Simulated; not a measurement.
The relaxed structure here is a generated cell of GaPt: the first start was made by placing the elements on the sites of a structure type, and the end was not matched to a known phase here, so it may be hypothetical.

A relaxed structure of GaPt. Calculation: PBE (plane waves to 420 eV, PAW, scalar-relativistic).

```xyz
4
Lattice="3.4680 0.0000 0.0000 0.0000 3.4680 0.0000 0.0000 0.0000 5.3109" Properties=species:S:1:pos:R:3 pbc="T T T"
Ga     1.7340     0.0000     3.5092
Ga     0.0000     1.7340     1.8017
Pt     1.7340     0.0000     0.9172
Pt     0.0000     1.7340     4.3937
```

Find the space group and the Wyckoff positions (tolerance 0.01 Å).

Space group P4/nmm, origin choice 1 (No. 129); a = b = 3.468 Å, c = 5.311 Å, α = β = γ = 90.00°

```
atom  site  symmetry       x       y       z
----  ----  --------  ------  ------  ------
Ga      2c       4mm  0.0000  0.5000  0.3392
Pt      2c       4mm  0.5000  0.0000  0.1727
```

Give the shortest distances between elements (the closest pairs, up to four, under 3.6 Å).

Ga–Pt 2.59 Å; Ga–Ga 2.99 Å; Pt–Pt 3.06 Å.

| Item | Value |
|---|---|
| Volume per atom | 15.97 Å³ |
| Density | 13.77 g/cm³ |
| Band gap | no gap (metallic) |
| Density of states at the Fermi level | about 0.48 states/eV/atom (0.05 eV Fermi–Dirac broadening, 13×13×9 k-mesh) |

No spin polarisation in the result.

The run could not lose the symmetry of its start, so the end can be a saddle point.

It was reached from a disturbed copy of a Fm-3m (No. 225) cell (rock salt type), against which it lies -0.16 eV/atom.
